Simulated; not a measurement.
ZnCrF$_{6}$:
```xyz
8
Lattice="2.4909 1.4381 4.4427 -2.4909 1.4381 4.4427 0.0000 -2.8763 4.4427" Properties=species:S:1:pos:R:3 pbc="T T T"
Zn     0.0000     0.0000     0.0000
Cr     0.0000     0.0000     6.6640
F      1.4820     0.1366     5.6047
F     -1.4820    -0.1366     7.7233
F     -0.6227    -1.3517     5.6047
F      0.6227     1.3517     7.7233
F     -0.8593     1.2151     5.6047
F      0.8593    -1.2151     7.7233
```
The run is spin-polarised, in the one order tried: ferromagnetic.

Relaxed with r²SCAN. The run started spin-polarised and ended ferromagnetic.

### Question
Give charges, moments and volumes of the independent atoms from Bader basins, r²SCAN in a plane-wave PAW code.

### Answer


```json
[
 {"atom": "Zn1", "Bader moment (μB)": "0.00", "Bader charge (e)": "+1.58", "Bader volume (Å³)": "8.4"},
 {"atom": "Cr2", "Bader moment (μB)": "1.89", "Bader charge (e)": "+2.34", "Bader volume (Å³)": "6.4"},
 {"atom": "F3", "Bader moment (μB)": "0.02", "Bader charge (e)": "-0.65", "Bader volume (Å³)": "13.5"}
]
```

Space group R-3. The workflow started from a Materials Project entry (that database holds measured and hypothetical structures alike); the Crystallography Open Database copy checked does not list it. Its standing as an ambient phase is unchecked. The cell was relaxed with r²SCAN under the symmetry of its start; its stability against distortions is not shown here. Spin order of the final state: ferromagnetic, the only order run, not a proven ground state. The cell computed holds one magnetic atom, so no antiferromagnetic order was within reach. Other orbital occupations within this spin state were not tried. No Hubbard U is applied.

Potentials: the later of the program's two PAW sets.
